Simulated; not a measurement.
Level of theory: DFT PBE, scalar-relativistic, plane waves, PAW.

Cutoff 420 eV; k points 12×12×12 on the computed 4-atom cell (Γ-centred); Gaussian smearing, width 0.10 eV; no spin polarisation.

Structure with the computed forces (eV/Å) in the last three columns:

```xyz
4
Lattice="2.1015 -4.9425 0.0000 2.1015 4.9425 0.0000 0.0000 0.0000 3.5804" Properties=species:S:1:pos:R:3:forces:R:3 pbc="T T T" pressure_GPa=3.48
Mg    2.1015   -1.3839    0.8951    0.0000   -0.4260    0.0000
Mg    2.1015    1.3839    2.6853    0.0000    0.4260    0.0000
Si    2.1015   -4.2506    0.8951    0.0000    1.7380    0.0000
Si    2.1015    4.2506    2.6853    0.0000   -1.7380    0.0000
```

Stress tensor (GPa, compression positive):

```
1.11 0.00 0.00
0.00 3.43 0.00
0.00 0.00 5.90
```

Cost: the PBE single point behind this (4 atoms in its input) took 43 s on one thread (processor not recorded). The program was a development build.
